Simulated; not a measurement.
## Fields on a plane of NbN (rock salt)

```yaml
crystal:
  lattice:
    - [0.00000, 2.20579, 2.20579]
    - [2.20579, 0.00000, 2.20579]
    - [2.20579, 2.20579, 0.00000]
  atoms:
    - { symbol: N, position: [0.00000, 0.00000, 0.00000] }
    - { symbol: Nb, position: [0.50000, 0.50000, 0.50000] }
```

The slice is a {111} plane (indices of the conventional cell) through the point (0.000, 0.000, 0.000) (fractional), spanned by u = [100] and v = [-1 2 0] in vectors of this cell: u (3.12 Å) and v (5.40 Å, at 90° to u). It covers one period; positions are fractions (u, v).

Atoms on it: N at (0.00, 0.00); N at (0.50, 0.50).

Method: r2SCAN (plane waves to 500 eV, PAW, scalar-relativistic). k mesh 18×18×18. These are valence fields of a PAW run, semicore shells included where kept as valence: close to a nucleus they are smooth pseudo fields. NbN is run without spin polarisation. NbN was relaxed with its symmetry unable to fall. The PAW data are the program's earlier set. This is a high-temperature form of NbN.

```
|xxxx88999966220000002266999988xx|
|xx889999884411000000114488999988|
|99999999663300000000003366999999|
|99998866441100000000001144668899|
|66665533110000000000000011335566|
|22222211000000000000000000112222|
|00000000000000000000000000000000|
|00000000001122222222221100000000|
|00000000113355666666553311000000|
|00000011446688999999886644110000|
|00000033669999999999999966330000|
|0000114488999988xx88999988441100|
|00002266999988xxxxxx889999662200|
|001133669999xxxxxxxxxx9999663311|
|00002266999988xxxxxx889999662200|
|0000114488999988xx88999988441100|
|00000033669999999999999966330000|
|00000011446688999999886644110000|
|00000000113355666666553311000000|
|00000000001122222222221100000000|
|00000000000000000000000000000000|
|22222211000000000000000000112222|
|66665533110000000000000011335566|
|99998866441100000000001144668899|
|99999999663300000000003366999999|
|xx889999884411000000114488999988|
|xxxx88999966220000002266999988xx|
|xxxxxx9999663311001133669999xxxx|
```
Scale: ten equal steps from 0.14 (start of '0') to 0.80 (end of '9'), in the order '0123456789'. Values: electron localisation function (ELF). The map has 16 points along u (two characters each, u = 0 at the left) and 28 along v (v = 0 in the bottom row). Points within 0.4 Å of a nucleus are blanked (x), as the pseudised field means little there.

```tsv
v \ u	0.00	0.12	0.25	0.38	0.50	0.62	0.75	0.88
0.93	x	x	x	10.8	9.9	10.8	x	x
0.86	x	x	11.2	9.6	8.5	9.6	11.2	x
0.79	10.9	11.1	10.9	9.7	8.9	9.7	10.9	11.1
0.71	8.9	9.7	10.9	11.1	10.9	11.1	10.9	9.7
0.64	8.5	9.6	11.2	x	x	x	11.2	9.6
0.57	9.9	10.8	x	x	x	x	x	10.8
0.50	10.7	11.5	x	x	x	x	x	11.5
0.43	9.9	10.8	x	x	x	x	x	10.8
0.36	8.5	9.6	11.2	x	x	x	11.2	9.6
0.29	8.9	9.7	10.9	11.1	10.9	11.1	10.9	9.7
0.21	10.9	11.1	10.9	9.7	8.9	9.7	10.9	11.1
0.14	x	x	11.2	9.6	8.5	9.6	11.2	x
0.07	x	x	x	10.8	9.9	10.8	x	x
0.00	x	x	x	11.5	10.7	11.5	x	x
```

Values: electrostatic potential energy of an electron, from the cell's mean, in eV. Points within 0.9 Å of a nucleus are blanked (x), as the pseudised field means little there. The zero, the cell's mean, hangs on the PAW cores.
